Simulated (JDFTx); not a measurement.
System: AlB2(1 0 -1 0) (P6/mmm bulk; lattice of mp-944, not re-optimised at this level), 1x1 cell of 11 atoms in 11 planes (B outermost, slab composition Al3B8), area 9.76 Å² a face, 8.6 Å between the outermost planes in a cell 24.6 Å high; k mesh 8×6×1, Fermi width 0.01 Ha, no spin polarisation. Whether this polymorph is the ambient one wasn't checked.

Method: PBE, GBRV ultrasoft potentials, plane waves to 20/100 Ha, in JDFTx (a modified build). Vacuum. The outer atoms relax from bulk positions, keeping the cell's symmetry; the lattice is not PBE's own optimum in this code, and that strain can shift the moves by a few hundredths of an ångström. Input:

```
lattice \
  5.6529264080 0.0000000000 0.0000000000 \
  0.0000000000 6.1653070706 0.0000000000 \
  0.0000000000 0.0000000000 46.4872626658
coords-type Lattice
ion Al 0.6387838180 0.0000000000 -0.1053100910 0
ion Al 0.1387838180 0.0000000000 0.0000000000 0
ion Al 0.6387838180 0.0000000000 0.1053100910 0
ion B 0.6387838180 0.5000000000 -0.1755168190 1
ion B 0.1387838180 0.5000000000 -0.1404134550 1
ion B 0.1387838180 0.5000000000 -0.0702067280 0
ion B 0.6387838180 0.5000000000 -0.0351033640 0
ion B 0.6387838180 0.5000000000 0.0351033640 0
ion B 0.1387838180 0.5000000000 0.0702067280 0
ion B 0.1387838180 0.5000000000 0.1404134550 1
ion B 0.6387838180 0.5000000000 0.1755168190 1
ion-species pseudo/al_pbe_v1.upf
ion-species pseudo/b_pbe_v1.4.upf
elec-cutoff 20 100
elec-ex-corr gga-PBE
coulomb-interaction Slab 001
coulomb-truncation-embed 0 0 0
kpoint-folding 8 6 1
elec-smearing Fermi 0.01
lcao-params 10
elec-n-bands 31
electronic-scf nIterations 100 energyDiffThreshold 1e-07
ionic-minimize nIterations 10 energyDiffThreshold 1e-5 knormThreshold 4e-4
dump-name vac.$VAR
dump End State Ecomponents EigStats BandEigs Forces ElecDensity IonicPositions Fillings Kpoints Dtot
```

Problem. How far do the free atoms of the upper face move along the normal, and how much energy is released?

Solution. B (atom 11) -0.26 Å, B (atom 10) 0.07 Å (positive: outward). The free energy falls by 1.058 eV per cell, 868 mJ/m².
